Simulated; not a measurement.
InGaSbAs:
```
InGaSbAs
1.0
    4.28371     0.00000     0.00000
    0.00000     4.32031     0.00000
    0.00000     0.00000     6.12921
In As Ga Sb
1 1 1 1
Cartesian
  0.00000   0.00000   6.02186
  0.00000   2.16015   4.49679
  2.14185   2.16015   3.16552
  2.14185   0.00000   1.65708
```

Relaxed with PBEsol. Special points in fractions of this cell's reciprocal vectors: Γ (0.000, 0.000, 0.000); X (0.500, 0.000, 0.000); S (0.500, 0.500, 0.000); Y (0.000, 0.500, 0.000); Z (0.000, 0.000, 0.500); U (0.500, 0.000, 0.500); R (0.500, 0.500, 0.500); T (0.000, 0.500, 0.500).

### Question
List the band energies nearest the Fermi level at these points for DFT-PBEsol with PAW potentials.

### Answer
In eV from the Fermi level; about four levels below and three above (degenerate sets whole), none deeper than 8.9 eV; points with the same levels are listed once.

```
k                    below                above
-  -----------------------  -------------------
Γ  -2.66 -0.61 -0.22 -0.16       0.05 1.13 1.50
X  -3.26 -3.08 -1.46 -1.17       2.00 2.09 4.26
S  -2.75 -2.72 -2.45 -2.42       1.01 1.05 1.26
Y  -3.36 -3.01 -1.93 -0.55  1.20 3.06 4.14 4.15
Z  -2.29 -2.02 -1.43 -1.00       1.18 1.50 2.40
U  -1.40 -1.25 -1.21 -1.12       0.21 0.53 3.84
R  -3.37 -3.25 -3.17 -3.13       3.59 3.66 3.87
T  -1.28 -1.21 -0.41 -0.16       1.09 3.56 3.92
```

Space group Pmm2. The start of the workflow was typed in or built on a structure type; neither database checked (COD, Materials Project) lists it. Its standing as an ambient phase is unchecked. The cell was relaxed with PBEsol under the symmetry of its start; whether a distortion lowers the energy is not shown. The Fermi level of a semimetal is unsure by some 0.05 eV on such meshes. Scalar-relativistic: spin–orbit coupling is off unless named, which matters more the heavier the elements.

Potentials: the earlier of the program's two PAW sets. The files were generated under PBE; for other functionals the program regenerates the frozen cores, and for LDA and PBEsol the local potential too.
